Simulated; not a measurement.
V₃Si:
```
V3Si
1.0
    4.65808     0.00000     0.00000
    0.00000     4.65808     0.00000
    0.00000     0.00000     4.65808
Si V
2 6
Cartesian
  0.00000   0.00000   0.00000
  2.32904   2.32904   2.32904
  1.16452   0.00000   2.32904
  2.32904   3.49356   0.00000
  3.49356   0.00000   2.32904
  2.32904   1.16452   0.00000
  0.00000   2.32904   3.49356
  0.00000   2.32904   1.16452
```
The run is spin-polarised; directions of the spins, atom by atom: 0 0 ↑ ↑ ↑ ↑ ↑ ↑.

Relaxed with HSE06. Special points in fractions of this cell's reciprocal vectors: Γ (0.000, 0.000, 0.000); X (0.000, 0.500, 0.000); M (0.500, 0.500, 0.000); R (0.500, 0.500, 0.500).

### Question
List the band energies nearest the Fermi level at these points for the unnamed program at the HSE06 level (PAW).

### Answer
In eV from the Fermi level; about four levels below and three above (degenerate sets whole), none deeper than 8.9 eV; points with the same levels are listed once.

| k | below | above |
|---|---|---|
| Γ ↑ | -1.29 -1.29 -1.29 -0.60 -0.60 | 2.54 2.54 2.54 |
| X ↑ | -1.38 -1.38 -1.12 -1.12 | 1.31 1.31 2.33 2.33 |
| M ↑ | -1.53 -0.43 -0.43 -0.35 | 0.18 0.18 0.28 0.28 |
| R ↑ | -0.48 -0.48 -0.48 -0.48 -0.48 -0.48 | 0.02 0.02 0.02 0.02 |
| Γ ↓ | -1.23 -0.83 -0.83 -0.83 | 0.35 0.35 3.07 3.07 3.07 |
| X ↓ | -0.84 -0.84 -0.46 -0.46 | 1.94 1.94 2.84 2.84 |
| M ↓ | -1.98 -1.88 -0.89 -0.11 | 0.01 0.01 0.71 0.71 |
| R ↓ | -1.20 -1.20 -1.20 -1.20 -1.20 -1.20 | 0.09 0.09 0.09 0.09 0.09 0.09 |

Space group Pm-3n (A15 (Cr3Si type)). Symmetry was held in the HSE06 relaxation. Spin order of the final state: ferromagnetic (2 μB per cell), the only order run, not a proven ground state. Real V₃Si is a metal without magnetic order, and a superconductor when cold, so the spin splitting here belongs to this calculation and not to the material. Other orbital occupations within this spin state were not tried. The hybrid run found no gap, on a coarse k-mesh.

Potentials: the later of the program's two PAW sets.
